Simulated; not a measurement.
An input:

Input:
```yaml
crystal:
  lattice:
    - [0.0, 3.9951215852, 4.3664019164]
    - [2.2884148077, 0.0, 4.3664019164]
    - [2.2884148077, 3.9951215852, 0.0]
  atoms:
    - { symbol: Si, position: [0.6639353798, 0.3360646202, 0.6639353798] }
    - { symbol: Si, position: [0.3360646202, 0.6639353798, 0.3360646202] }
    - { symbol: Si, position: [0.5860646202, 0.9139353798, 0.5860646202] }
    - { symbol: Si, position: [0.9139353798, 0.5860646202, 0.9139353798] }
    - { symbol: Mo, position: [0.0, 0.0, 0.0] }
    - { symbol: Mo, position: [0.25, 0.25, 0.25] }
kpoints:
  mp_grid: { grid: [11, 11, 11] }
hamiltonian:
  xc: r2scan
  pseudopotentials: { paw: { folder: ./paw }, kind: paw }
scf:
  occupations: { method: gaussian, width: 0.05 }
relax:
  f_tol: 0.002
  max_steps: 60
  cell: { stress_tol: 0.015 }
output: { eigenvalues: true }
```

Problem. How many symmetry operations and irreducible k-points will the run report?

Solution. 8 operations, 216 of 1331 k-points.

Problem. With a cutoff of 500 eV, how many plane waves at Γ?

Solution. 2013.

It took very roughly 7 core-minutes on shared server cores.

Space group Fddd. The start of the workflow was typed in or built on a structure type; neither database checked (COD, Materials Project) lists it. It is not the phase usual at ambient conditions (space group No. 139). The cell was relaxed with r²SCAN under the symmetry of its start; whether a distortion lowers the energy is not shown. No spin polarisation was allowed.

Potentials: the earlier of the program's two PAW sets. The files were generated under PBE; for other functionals the program regenerates the frozen cores, and for LDA and PBEsol the local potential too.

The program is a plane-wave DFT code.
